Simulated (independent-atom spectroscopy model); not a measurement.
# Simulated characterisation of Ba₂VSi₂O₈

Density 4.443 g/cm³ (from a DFT-relaxed cell); formula mass 510 g/mol; mass fractions Ba 53.9 %, V 10.0 %, Si 11.0 %, O 25.1 %.

**Electron-excited X-ray lines.** Calculated thin-foil intensities (RBEB ionisation, xraylib yields and rates) for an ideal detector. Only a fixed set of main lines is modelled (Kα, Kβ; from Sc Lℓ, Lη, Lα, Lβ1-4,6,15, Lγ1-3; from Gd Mα and Mβ, which are rough), and Siegbahn partners within 80 eV are merged at their weighted mean. Lines under 0.5 % are left out.

Conditions: 200 keV beam, spectrum up to 10 keV.

Peaks as energy (keV) (assignment, relative intensity): 0.446 (V Lℓ, 2.4), 0.454 (V Lη, 0.80), 0.511 (V Lα1,2, 9.5), 0.518 (V Lβ1, 3.3), 0.525 (O Kα1,2, 100.0), 0.590 (V Lβ3,4, 0.84), 1.740 (Si Kα1,2, 41.9), 1.836 (Si Kβ1,3, 1.2), 3.954 (Ba Lℓ, 1.7), 4.331 (Ba Lη, 0.56), 4.465 (Ba Lα1,2, 45.0), 4.827 (Ba Lβ1, 20.0), 4.897 (Ba Lβ3,4, 7.9), 4.950 (V Kα1,2, 25.3), 5.157 (Ba Lβ2,15, 7.1), 5.427 (V Kβ1,3, 3.3), 5.531 (Ba Lγ1, 3.2), 5.804 (Ba Lγ2,3, 1.8).

**Photon attenuation.** Calculated by the mixture rule from the Elam, Ravel and Sieber tables (narrow beam).

```tsv
hν (keV)	μ/ρ (cm²/g)	half-value layer (mm)	photo (%)	coherent (%)	incoherent (%)
10	117.6	0.0133	98.4	1.5	0.1
15	39.77	0.0392	96.8	2.9	0.3
30	6.146	0.254	90.3	7.7	2.0
40	13.63	0.114	96.8	2.3	0.9
59.54	4.850	0.322	94.0	3.4	2.6
110	1.003	1.55	82.2	5.7	12.0
233	0.2140	7.29	46.0	6.8	47.2
356	0.1249	12.5	24.6	5.2	70.2
661.7	0.07682	20.3	8.5	2.6	89.0
703	0.07395	21.1	7.7	2.4	90.0
```

**Electron mean free paths.** Computed with TPP-2M (inelastic) and free-atom Dirac partial waves (elastic, transport); the effective attenuation length for overlayers is L = λ(1 − 0.738 ω) with albedo ω = λ/(λ + λ_tr). The TPP-2M gap parameter is set to 0, which shortens the paths if the solid is an insulator. Both formulas are extrapolated above 2 keV.

TPP-2M valence count per formula unit: 65; free-electron plasmon energy 21.7 eV.

| energy (eV) | inelastic λ (nm) | elastic (nm) | transport (nm) | albedo | attenuation length (nm) |
| --- | --- | --- | --- | --- | --- |
| 300 | 0.866 | 0.548 | 2.08 | 0.294 | 0.678 |
| 700 | 1.55 | 0.887 | 5.34 | 0.225 | 1.29 |
| 1000 | 2.02 | 1.11 | 8.35 | 0.195 | 1.73 |
| 1400 | 2.63 | 1.37 | 13.1 | 0.167 | 2.30 |
| 2570 | 4.26 | 2.06 | 30.5 | 0.123 | 3.88 |
| 3490 | 5.47 | 2.55 | 47.6 | 0.103 | 5.06 |
| 5000 | 7.37 | 3.28 | 81.2 | 0.083 | 6.92 |
| 10000 | 13.2 | 5.44 | 237 | 0.053 | 12.7 |

**Photoelectron survey.** Simulated without chemical shifts from Dirac-Slater cross sections, dipole angular factors and TPP-2M paths; analyser transmission is flat. The TPP-2M gap parameter is set to 0, which shortens the paths if the solid is an insulator. Listed are full shells bound by more than 14 eV, with kinetic energy above 150 eV and area above 1 % of the strongest (a doublet is listed only if both partners pass the cuts on binding and kinetic energy, and then whole if its stronger partner passes 1 %); Auger lines and the 2s levels of N, O and F are left out, and shallow levels are bands in real solids.

Conditions: photon energy 1253.6 eV, 90° between source and analyser.

| binding energy (eV) | assignment | relative intensity |
| --- | --- | --- |
| 14.8 | Ba 5p3/2 | 3.2 |
| 17.0 | Ba 5p1/2 | 1.6 |
| 30.3 | Ba 5s | 1.7 |
| 37.2 | V 3p | 4.3 |
| 66.3 | V 3s | 2.2 |
| 89.9 | Ba 4d5/2 | 27.2 |
| 92.6 | Ba 4d3/2 | 18.8 |
| 99.2 | Si 2p3/2 | 4.6 |
| 99.8 | Si 2p1/2 | 2.3 |
| 149.7 | Si 2s | 7.9 |
| 178.6 | Ba 4p3/2 | 19.1 |
| 192.0 | Ba 4p1/2 | 9.1 |
| 253.5 | Ba 4s | 7.8 |
| 512.1 | V 2p3/2 | 19.1 |
| 519.8 | V 2p1/2 | 9.7 |
| 532.0 | O 1s | 75.9 |
| 626.7 | V 2s | 9.1 |
| 780.5 | Ba 3d5/2 | 100.0 |
| 795.7 | Ba 3d3/2 | 66.6 |
